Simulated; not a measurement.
A starting guess for ScPd$_{3}$N:

```yaml
crystal:
  lattice:
    - [4.02720, 0.00000, 0.00000]
    - [0.00000, 4.02720, 0.00000]
    - [0.00000, 0.00000, 4.02720]
  atoms:
    - { symbol: Sc, position: [0.00000, 0.00000, 0.00000] }
    - { symbol: Pd, position: [0.00000, 0.50000, 0.50000] }
    - { symbol: Pd, position: [0.50000, 0.00000, 0.50000] }
    - { symbol: Pd, position: [0.50000, 0.50000, 0.00000] }
    - { symbol: N, position: [0.50000, 0.50000, 0.50000] }
```

What pressure does plane-wave PAW PBE find here?

27.9 GPa.

Cell and atoms are relaxed under the start's symmetry. What changes?

The volume grows by 13.7 % and the energy changes by -137 meV/atom; space group Pm-3m. Structure at the end of this first relaxation, on a coarse k-mesh:
```yaml
crystal:
  lattice:
    - [4.20274, 0.00000, 0.00000]
    - [0.00000, 4.20274, 0.00000]
    - [0.00000, 0.00000, 4.20274]
  atoms:
    - { symbol: Sc, position: [0.00000, 0.00000, 0.00000] }
    - { symbol: Pd, position: [0.00000, 0.50000, 0.50000] }
    - { symbol: Pd, position: [0.50000, 0.00000, 0.50000] }
    - { symbol: Pd, position: [0.50000, 0.50000, 0.00000] }
    - { symbol: N, position: [0.50000, 0.50000, 0.50000] }
```

The start of the workflow was typed in or built on a structure type; neither database checked (COD, Materials Project) lists it. Whether it is the stable phase at ambient conditions was not checked. Symmetry was held in the PBE relaxation; whether a distortion lowers the energy is not shown. No spin polarisation was allowed.

Potentials: the later of the program's two PAW sets.
